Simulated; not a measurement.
NaGa₄, first-principles data

NaGa4:
```cif
data_Ga4Na
_chemical_formula_sum 'Na1 Ga4'
_space_group_name_H-M_alt 'P 1'
_space_group_IT_number 1
_cell_length_a 6.42429
_cell_length_b 6.42429
_cell_length_c 6.42429
_cell_angle_alpha 141.135
_cell_angle_beta 141.135
_cell_angle_gamma 56.133
loop_
_space_group_symop_operation_xyz
  'x, y, z'
loop_
_atom_site_label
_atom_site_type_symbol
_atom_site_fract_x
_atom_site_fract_y
_atom_site_fract_z
_atom_site_occupancy
Na1 Na 0.00000 0.00000 0.00000 1
Ga1 Ga 0.75000 0.25000 0.50000 1
Ga2 Ga 0.25000 0.75000 0.50000 1
Ga3 Ga 0.38936 0.38936 0.00000 1
Ga4 Ga 0.61064 0.61064 0.00000 1
```

Space group I4/mmm (No. 139); conventional cell a = 4.2746 Å, b = 4.2746 Å, c = 11.3376 Å, α = 90.00°, β = 90.00°, γ = 90.00°.

Method: PBE in a plane-wave PAW code. The cell and atoms are relaxed at this level. Other levels are named where they apply.

Cell and energy:

```yaml
volume_per_atom: 20.72 Å³
density: 4.84 g/cm³
Formation energy from the elements (no fitted shifts): -0.15 eV/atom
```

Electronic structure:

```yaml
electronic_character: metallic (no gap)
Density of states at the Fermi level: 0.20 states/eV per atom (mean over ±0.08 eV)
Gap with spin–orbit coupling: none (metallic)
```

Mechanics:

```yaml
Bulk modulus (Birch–Murnaghan fit): 39.3 GPa
Pressure derivative B′: 5.3
```

Phonons:

```yaml
highest_zone_centre_frequency: 233 cm⁻¹
zone_centre_stability: no imaginary mode at Γ
```

Charges:

```yaml
bader_charges: Na +0.81, Ga -0.30 to -0.10 e
```

The workflow started from a Materials Project entry (that database holds measured and hypothetical structures alike); the Crystallography Open Database files this formula in space group No. 139, but the cells were not matched. Its standing as an ambient phase is unchecked. The PBE relaxation kept the symmetry of its start. As this level gives no gap, phonon frequencies hold no LO–TO term and depend on the k-mesh and smearing (Fermi–Dirac, 0.1 eV here). Axis ratios of metals converge slowly with the k-mesh, so a and c are less sure than the volume. The references are the lowest solids computed at this level, not always the standard phases. Spin–orbit coupling is left out wherever it is not named.

Potentials: the later of the program's two PAW sets.
